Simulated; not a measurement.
Task: Free-standing sheets of Ge2H, lonsdaleite (111) sheet of 2 bilayers layer and FSi2, diamond (111) sheet of 2 bilayers layer are relaxed with r²SCAN+D4 (plane waves, PAW), and their levels computed with HSE06. Aligned at the vacuum level, what band offsets and what type of junction result?

Result: Ge2H: VBM -4.76, CBM -3.54 eV; FSi2: VBM -7.00, CBM -5.25 eV. Valence offset 2.24 eV (Ge2H higher), conduction offset 1.71 eV (FSi2 lower): type III (broken gap).

Mismatch of the primitive lattice constants: 3.989 against 3.867 Å, 3.1 %.

Natural alignment of Kohn–Sham levels: no interface dipole, strain or quasiparticle shift.

All cells were relaxed under the symmetry of their starts (and spin orders); stability against distortions was not tested throughout. Scalar-relativistic: spin–orbit coupling is off unless named, which matters more the heavier the elements. Constructed layers (a layer type filled with these elements): Ge2H, lonsdaleite (111) sheet of 2 bilayers layer; FSi2, diamond (111) sheet of 2 bilayers layer.

Potentials: the later of the program's two PAW sets.
